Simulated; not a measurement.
ReC in space group P-6m2 (No. 187; Re on 1a, C on 1f) at seven volumes, the unnamed program at the PBEsol level (PAW), shape and atoms relaxed at each. One row is withheld.

| V (Å³/atom) | P (GPa) |
|---|---|
| 8.980 | 50.74 |
| 9.276 | 31.03 |
| 9.572 | ? |
| 9.868 | 0.00 |
| 10.164 | -12.13 |
| 10.460 | -22.42 |
| 10.757 | -31.15 |

**Question.** Fit the shown pressures and predict the withheld one.

**Answer.** Third-order Birch–Murnaghan: P = (3/2)B₀(x^(7/2) − x^(5/2))[1 + (3/4)(B′ − 4)(x − 1)] with x = (V₀/V)^(2/3). Least squares on the six rows gives V₀ = 9.868 Å³/atom, B₀ = 437.0 GPa, B′ = 4.41. At V = 9.572, x = 1.0205 and P = 14.23 GPa. The run itself gave 14.26 GPa.

The cell is a constructed one: a structure type filled with these elements; the Crystallography Open Database copy checked does not list it. Whether it is the stable phase at ambient conditions was not checked. Symmetry was held in the PBEsol relaxation; whether a distortion lowers the energy is not shown. No spin polarisation was allowed. Spin–orbit coupling is left out wherever it is not named.

Potentials: the earlier of the program's two PAW sets. The files were generated under PBE; for other functionals the program regenerates the frozen cores, and for LDA and PBEsol the local potential too.
